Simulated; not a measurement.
A distorted cell of graphene, a single flat layer of C with vacuum between its periodic images (space group P6/mmm before the distortion):

```
CELL_PARAMETERS angstrom
      4.88963     0.00000     0.00000
     -1.22241     2.11727     0.00000
      0.00000     0.00000    20.08256
ATOMIC_POSITIONS crystal
  C  0.33333 0.27607 0.00000
  C  0.83333 0.39060 0.00000
  C  0.16667 0.60940 0.00000
  C  0.66667 0.72393 0.00000
```

The numbers are results of LDA (plane waves to 420 eV, PAW, scalar-relativistic), not measurements. k mesh 15×15×2 (Γ-centred), Fermi-Dirac smearing 0.05 eV. Stress and pressure are positive under compression and are averaged over the whole cell, vacuum included, so they shrink as the vacuum grows. With partly filled bands, energies and forces of such displacements shift with the k mesh and the smearing. C was relaxed with its symmetry unable to fall. The undistorted structure comes from the Materials Project.

Task: Predict the force on every atom, in eV/Å.

Result: 
```
atom      Fx      Fy     Fz
----  ------  ------  -----
C1    -0.929   2.355  0.000
C2     1.575  -1.982  0.000
C3    -1.575   1.982  0.000
C4     0.929  -2.355  0.000
```

Task: What is the stress tensor (GPa)?

Result: 
```
   -0.2      0.2      0.0
    0.2     -0.5      0.0
    0.0      0.0      0.0
```
The pressure, a third of the trace, is -0.2 GPa.

(For displaced atoms, the force is minus the slope of the energy, and its curvature is a force constant, which sets phonon frequencies.)
